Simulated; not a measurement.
Input file for the program:

Input:
```yaml
crystal:
  lattice:
    - [1.5550002153, 0.8977797929, 10.0]
    - [-1.5550002153, 0.8977797929, 10.0]
    - [0.0, -1.7955595857, 10.0]
  atoms:
    - { symbol: Ta, position: [0.708333, 0.708333, 0.708333] }
    - { symbol: C, position: [0.416667, 0.416667, 0.416667] }
    - { symbol: Ta, position: [0.125, 0.125, 0.125] }
    - { symbol: Ta, position: [0.875, 0.875, 0.875] }
    - { symbol: C, position: [0.583333, 0.583333, 0.583333] }
    - { symbol: Ta, position: [0.291667, 0.291667, 0.291667] }
    - { symbol: C, position: [0.0, 0.0, 0.0] }
kpoints:
  mp_grid: { grid: [9, 9, 9] }
basis: { xc_grid: 2 }
hamiltonian:
  xc: pbesol
  pseudopotentials: { paw: { folder: ./paw }, kind: paw }
scf:
  occupations: { method: gaussian, width: 0.05 }
relax:
  f_tol: 0.02
  max_steps: 150
  cell: {}
output: { eigenvalues: true }
```

Output (shortened):

```
basis.fft_grid_basis auto: the FFT boxes are laid along the combinations [[1, 0, -1], [0, 1, -1], [0, 0, 1]] of the cell's own vectors, 3.110, 3.110 and 10.160 …
Pseudopotential: Ta, paw, valence charge 13
Pseudopotential: C, paw, valence charge 4
Functional definition: PBEsol
Crystal: 7 atoms, lattice volume = 83.763 Å³
Basis set: ecut = 420 eV, 1617 PW (Γ), FFT grids on a1−a3, a2−a3, a3, exchange–correlation on 48×48×144 points (8 copies of the dense FFT grid, shifted against one another)
Bands: 39, of which v1, the nominal top of the filled ones, is band 32 counted from 1 (31 counted from 0)
Symmetry: 12 space group operations
Space group: R-3m (ITA 166), of the structure as read, at distance tolerance 4.4e-5 Å
k-points: 85 of 729
SCF 1 converged in 9 iterations: F = -39974.424747 eV  dr2 = 4.30e-8
relax step   1: F+E_penalty+E_count = -39974.42474656 eV  Δ(F+E_penalty+E_count) = +0.000e0 eV  max|allowed force component| = 1.156e0 eV/Å  Δτ_max = 0.0000 Å  P = +4.546 GPa  Ω = 83.763 Å³  (9 SCF iters, dr2 threshold 1.00e-7 eV, accepted)
Crystal: 7 atoms, lattice volume = 82.474 Å³
SCF 2 converged in 8 iterations: F = -39974.009431 eV  dr2 = 6.70e-7
relax step   2: F+E_penalty+E_count = -39974.00943114 eV  Δ(F+E_penalty+E_count) = +4.153e-1 eV  max|allowed force component| = 3.257e0 eV/Å  Δτ_max = 0.1998 Å  P = +6.569 GPa  Ω = 82.474 Å³  energy of the carried Pulay correction = +1.282e-3 eV  (8 SCF …
Crystal: 7 atoms, lattice volume = 84.710 Å³
Basis set: ecut = 420 eV, 1641 PW (Γ), FFT grids on a1−a3, a2−a3, a3, exchange–correlation on 48×48×144 points (8 copies of the dense FFT grid, shifted against one another)
SCF 3 converged in 11 iterations: F = -39974.594305 eV  dr2 = 2.88e-12
relax step   3: F+E_penalty+E_count = -39974.59430476 eV  Δ(F+E_penalty+E_count) = -1.696e-1 eV  max|allowed force component| = 2.506e-1 eV/Å  Δτ_max = 0.0807 Å  P = -0.365 GPa  Ω = 84.710 Å³  energy of the carried Pulay correction = -9.295e-4 eV  (11 SCF iters, accepted)
Crystal: 7 atoms, lattice volume = 84.607 Å³
Basis set: ecut = 420 eV, 1629 PW (Γ), FFT grids on a1−a3, a2−a3, a3, exchange–correlation on 48×48×144 points (8 copies of the dense FFT grid, shifted against one another)
SCF 4 converged in 5 iterations: F = -39974.597422 eV  dr2 = 6.83e-7
relax step   4: F+E_penalty+E_count = -39974.59742187 eV  Δ(F+E_penalty+E_count) = -3.117e-3 eV  max|allowed force component| = 4.728e-2 eV/Å  Δτ_max = 0.0082 Å  P = +0.298 GPa  Ω = 84.607 Å³  energy of the carried Pulay correction = -8.295e-4 eV  (5 SCF …
Crystal: 7 atoms, lattice volume = 84.679 Å³
SCF 5 converged in 4 iterations: F = -39974.597505 eV  dr2 = 4.85e-8
relax step   5: F+E_penalty+E_count = -39974.59750530 eV  Δ(F+E_penalty+E_count) = -8.343e-5 eV  max|allowed force component| = 5.807e-3 eV/Å  Δτ_max = 0.0012 Å  P = -0.022 GPa  Ω = 84.679 Å³  energy of the carried Pulay correction = -8.998e-4 eV  (4 SCF …
Crystal: 7 atoms, lattice volume = 84.679 Å³
SCF 6 converged in 5 iterations: F = -39974.598414 eV  dr2 = 1.64e-11
relax step   6: F+E_penalty+E_count = -39974.59841444 eV  Δ(F+E_penalty+E_count) = -9.091e-4 eV  max|allowed force component| = 5.924e-3 eV/Å  Δτ_max = 0.0000 Å  P = -0.012 GPa  Ω = 84.679 Å³  stress off target by 2.23e-2 GPa  SCF on the basis re-selected at …
SCF converged after 5 iterations
Stability not checked: this state was not tested for a lower state beside it, because too few of the mixer's solves of this state at the end of the SCF gave a …
Free energy (F): -39974.598414 eV
Harris-Foulkes:  -39974.598414 eV  (|F-HF|=2.91e-11)
Internal energy: -39974.596290 eV  (E = F + TS)
E sigma→0 (E₀):  -39974.597352 eV
Entropy (-TS):   -0.002124 eV (-0.303 meV/atom)
Fermi energy:    19.286770 eV
--- Per-component energies (eV) ---
  E_band       = -322.455932
  E_kinetic    = 1834.684322
  E_local      = -2326.340213  (includes V_loc(G=0)·N_el)
  E_nonlocal   = 36.530244
  E_hartree    = 844.788684
  E_xc         = -1419.963646
  E_vxc        = -1113.298071  (∫ρ·V_xc dr)
  E_paw        = -33013.746698  (= ΣΔE_a)
  E_vpaw       = -443.610079  (= ΣTr[D̂ρ^β])
  E_aug_tail   = 0.000454  (compensation charges beyond the density's cutoff)
  E_ewald      = -5931.467590
  E_core_change = 0.918153  (= ΣΔE_core)
  E_smearing   = -0.002124  (= −TS)
  E_closure    = 0.000000  (closes the sum)
  Σ components = -39974.598414   (vs F -39974.598414, Δ=0.00e0)
--- Forces (eV/Å), atoms counted from 1 ---
  atom   1  Ta     0.00000000     0.00000000     0.00592368
  atom   2  C      0.00000000     0.00000000    -0.00465684
  atom   3  Ta     0.00000000     0.00000000     0.00097377
  atom   4  Ta     0.00000000     0.00000000    -0.00097377
  atom   5  C      0.00000000     0.00000000     0.00465684
  atom   6  Ta     0.00000000     0.00000000    -0.00592368
  atom   7  C      0.00000000     0.00000000     0.00000000
  max |Σ_I F_I| component: 1.73e-18 eV/Å
--- Stress (GPa, compression-positive) ---
       -0.022292       0.000000       0.000000
        0.000000      -0.022292       0.000000
        0.000000       0.000000       0.009996
  P = ⅓ Tr σ = -0.0115 GPa (-0.115 kbar)
--- Band table (eV; the first three rows and the last of 85) ---
  k-point 0: bands = ["-49.2456", "-49.2261", "-48.6048", "-48.5727", "-16.1270", "-15.7996", "-15.5633", "-15.5633", "-15.5333", "-15.5333", "-15.3020", "-14.9124", "-14.9084", "-14.9084", "-14.8502", "-14.8502", "4.9321", "6.2696", "7.7472", "11.1549", …
  k-point 1: bands = ["-49.2408", "-49.2223", "-48.5999", "-48.5695", "-16.1004", "-15.8044", "-15.6332", "-15.6123", "-15.5844", "-15.5466", "-15.2802", "-14.9939", "-14.9266", "-14.9180", "-14.8947", "-14.8629", "5.2268", "6.4486", "7.7790", "11.4866", …
  k-point 2: bands = ["-49.2285", "-49.2130", "-48.5871", "-48.5616", "-16.0340", "-15.8835", "-15.8074", "-15.7235", "-15.6350", "-15.5824", "-15.2558", "-15.1548", "-15.0631", "-14.9716", "-14.9084", "-14.8959", "6.0092", "6.8687", "7.7577", "12.1909", …
  k-point 84: bands = ["-49.2408", "-49.2224", "-48.5998", "-48.5695", "-16.0842", "-15.8412", "-15.6312", "-15.6086", "-15.5844", "-15.5466", "-15.2474", "-15.0046", "-14.9266", "-14.9171", "-14.9027", "-14.8629", "5.3000", "6.2548", "7.9606", "11.2410", …
--- Relaxed structure (5 steps of the walk, 4 accepted, 1 SCFs on fresh bases) ---
  F+E_penalty+E_count = -39974.59841444 eV   max|allowed force component| = 5.924e-3 eV/Å   (the final SCF, on the basis selected at the relaxed cell)
  cell:  # Å, volume = 84.6793 Å³
    - [1.5588037464730904, 0.8999757626568039, 10.060133763403059]
    - [-1.5588037464730904, 0.8999757626568039, 10.060133763403059]
    - [0.0, -1.7999515252633052, 10.060133763407558]
  atoms:
    - { symbol: Ta, position: [0.7104017266393766, 0.7104017266393766, 0.7104017266393768] }
    - { symbol: C, position: [0.41962426101503764, 0.41962426101503764, 0.4196242610150377] }
    - { symbol: Ta, position: [0.12585969804582264, 0.12585969804582264, 0.12585969804582264] }
    - { symbol: Ta, position: [0.8741403019541769, 0.8741403019541769, 0.8741403019541771] }
    - { symbol: C, position: [0.5803757389849623, 0.5803757389849623, 0.5803757389849625] }
    - { symbol: Ta, position: [0.28959827336062316, 0.28959827336062316, 0.28959827336062316] }
    - { symbol: C, position: [-1.2803911370324223e-19, -1.2803911370324226e-19, -1.2803911370266575e-19] }
```

Cost: roughly 2.7 core-minutes on shared cores.

The start of the workflow was typed in or built on a structure type; neither database checked (COD, Materials Project) lists it. Whether it is the stable phase at ambient conditions was not checked. Symmetry was held in the PBEsol relaxation; whether a distortion lowers the energy is not shown. No spin polarisation was allowed. Spin–orbit coupling is left out wherever it is not named.

Potentials: the earlier of the program's two PAW sets. The files were generated under PBE; for other functionals the program regenerates the frozen cores, and for LDA and PBEsol the local potential too.

The program is a plane-wave DFT code.
